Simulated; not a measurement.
(100) slab cut from the bulk of TiAl, 15 Å of vacuum:

```xyz
9
Lattice="2.8221 0.0000 0.0000 0.0000 4.0768 0.0000 0.0000 0.0000 26.2884" Properties=species:S:1:pos:R:3 pbc="T T T"
Al    1.4110    2.0384    7.5000
Ti    0.0000    0.0000    8.9110
Al    1.4110    2.0384   10.3221
Ti    0.0000    0.0000   11.7331
Al    1.4110    2.0384   13.1442
Ti    0.0000    0.0000   14.5552
Al    1.4110    2.0384   15.9663
Ti    0.0000    0.0000   17.3773
Al    1.4110    2.0384   18.7884
```

All numbers below come from DFT PBE, scalar-relativistic, plane waves, PAW. Cutoff 420 eV; k points 12×9×1 on the computed 9-atom cell (Γ-centred); Gaussian smearing, width 0.10 eV; no spin polarisation. A dipole correction removes the field between periodic images along c.

This base run converges in 8 iterations with a largest force of 0.437 eV/Å and a work function of 4.04 eV on the top face.

One setting at a time is then changed, some of them on purpose to poor values; changes count from the base run, energies are extrapolated to zero smearing, atoms stay where they are, a change of functional drops any dispersion correction, and risky runs are capped at 50 to 100 iterations. The slab isn't stoichiometric (Ti4Al5).

(1) What does each change do? occupations fermi-dirac 0.025 eV; cutoff 700 eV; k mesh 6×4×1; functional PBEsol; the slab thinned to 3 atoms (same faces, atoms at the bulk's places); the slab thinned to 5 atoms (same faces, atoms at the bulk's places); functional r2SCAN (500 eV); k mesh 12×9×3; vacuum of 5 Å.

Spin polarisation was left out, and a magnetic state may lie lower. In some of the runs (vacuum 5) charge leaks into the vacuum, so their work functions can be off.

## Answers

(1)
```
                                                              change outcome SCF iterations  ΔE (meV/atom)  Δφ top (eV) largest force (eV/Å) largest change of a force (eV/Å)
                                    occupations fermi-dirac 0.025 eV                converged               8           +0.1         0.00                 0.430                             0.013
                                                       cutoff 700 eV                converged               8           -0.9         0.00                 0.437                             0.000
                                                        k mesh 6×4×1                converged               8          +12.8        -0.03                 0.452                             0.101
                                                   functional PBEsol converged               8                       +0.05                 0.576                             0.139
the slab thinned to 3 atoms (same faces, atoms at the bulk's places) converged               6                       +0.23                 0.404
the slab thinned to 5 atoms (same faces, atoms at the bulk's places) converged               7                       -0.11                 0.625
                                          functional r2SCAN (500 eV) converged               8                       +0.05                 0.575                             0.138
                                                       k mesh 12×9×3                converged               8            0.0         0.00                 0.437                             0.000
                                                       vacuum of 5 Å  converged with warnings               7           -3.5        -0.97                 0.385                             0.051
```

Cost: 10 runs of about 9.2 core-minutes in all, on Arm Neoverse V1 (shared hosts).